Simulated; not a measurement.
The Os–Cl system

These are results of DFT PBE, scalar-relativistic, plane waves, PAW, not measurements. All cells share a 420 eV cutoff and Γ-centred k meshes spaced at most about 0.3 Å⁻¹ (about 0.25 or finer for metals, 2π included). Spin is collinear in cells that carry moments; the others ran without spin or lost their moments.

Formation energies are uncorrected and refer to the elements' standard structures at the same level (Cl₂ as a molecule).

All energies are static (0 K, no zero-point motion). Weakly bound directions are ill-defined at this level, which has no dispersion term (OsCl4 Cmmm). Spin–orbit coupling, which can matter for Os, is left out. Kohn–Sham gaps at this level usually fall short of measured ones. In Os3Cl Fm-3m, OsCl P-6m2 an odd number of electrons in the primitive cell allows no gap without spin; a larger cell or a magnetic state could open one. A magnetic state wasn't ruled out in cells without spin, among them Os3Cl Fm-3m, OsCl P-6m2. Another magnetic order may lie lower.

Database cells and invented structures were relaxed alike (other known phases may be missing); the table has the lowest at each composition.

```csv
phase,lowest structure,reached from,V (Å³/atom),ΔE_f (eV/atom),above hull (eV/atom),gap on mesh (eV),sum of site moments (μB/atom)
Os3Cl,Fm-3m (No. 225),BiF3 (D0_3) type (Fm-3m),14.9,1.299,1.437,0.00,-
OsCl,P-6m2 (No. 187),tungsten carbide type (P-6m2),15.2,1.332,1.610,0.00,-
OsCl3,Pm-3m (No. 221),Cu3Au (L1_2) type (Pm-3m),20.5,1.381,1.798,0.00,1.19
OsCl4,Cmmm (No. 65),a cell as deposited in COD,30.4,-0.444,0.000,0.58,0.29
```

On the hull of the phases computed: OsCl4.

Os3Cl in this cell would release 1.44 eV/atom by parting into 68.8 % Os + 31.2 % OsCl4 (shares of atoms). OsCl in this cell would release 1.61 eV/atom by parting into 37.5 % Os + 62.5 % OsCl4 (shares of atoms). OsCl3 in this cell would release 1.80 eV/atom by parting into 6.2 % Os + 93.8 % OsCl4 (shares of atoms). Some types were kept out of the candidates beforehand, so the set may lack a known form.
